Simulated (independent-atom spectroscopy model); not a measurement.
Simulated microprobe data: single-scattering Monte Carlo (8000 tracks, Dirac elastic cross sections, Joy-Luo stopping), k-ratios against notional pure-element standards, absorption on the way out, no fluorescence or Coster-Kronig feeding. H to Be give no line.

Q: At 15 keV and take-off angle 40° a compound of density 7.573 g/cm³ gives the k-ratios Nd Lα 0.483, Si Kα 0.0750, Ru Lα 0.320. It holds only these elements. What is its simplest formula?

A: The composition follows by iterating the matrix correction: NdSiRu, with mass fractions Nd 52.8 %, Si 10.3 %, Ru 37.0 %. The matrix corrections, mass fraction over k-ratio, are Nd 1.09, Si 1.37, Ru 1.16; the escaping fractions of the generated X-rays are Nd 0.92, Si 0.53, Ru 0.74.

Run: 0.75 s of CPU time on 1 thread of Intel(R) Xeon(R) Processor @ 2.60GHz (shared host), peak memory 0.87 GiB. The time includes the standards where they had not yet been cached.
